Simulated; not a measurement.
CaSe (rock salt, Fm-3m) under volume change, DFT-PBEsol with PAW potentials, scaled uniformly.

| V (Å³/atom) | E − E(relaxed) (meV/atom) | P (GPa) | gap on the k-mesh (eV) |
|---|---|---|---|
| 22.988 | 39.0 | 5.96 | 1.60 |
| 23.746 | ? | ? | ? |
| 24.504 | 3.9 | 1.69 | 1.80 |
| 25.262 | 0.0 | 0.00 | 1.88 |
| 26.020 | ? | ? | ? |
| 26.778 | 13.4 | -2.69 | 2.02 |
| 27.536 | 28.7 | -3.75 | 2.08 |

Task: What belongs in the gaps?

Result: 
- 23.746, E − E(relaxed) (meV/atom): 16.4
- 23.746, P (GPa): 3.66
- 23.746, gap on the k-mesh (eV): 1.70
- 26.020, E − E(relaxed) (meV/atom): 3.5
- 26.020, P (GPa): -1.45
- 26.020, gap on the k-mesh (eV): 1.95

Task: What does a third-order Birch–Murnaghan fit give for V₀, B₀ and B′?

Result: V₀ = 25.26 Å³/atom, B₀ = 52.0 GPa, B′ = 4.1.

Task: How does the gap respond to pressure near equilibrium?

Result: dE_g/d ln V ≈ 2.6 eV, so dE_g/dP = −(dE_g/d ln V)/B₀ ≈ -50 meV/GPa (for the gap sampled on this mesh).

Symmetry was held in the PBEsol relaxation. Spin–orbit coupling is left out wherever it is not named.

Potentials: the later of the program's two PAW sets.
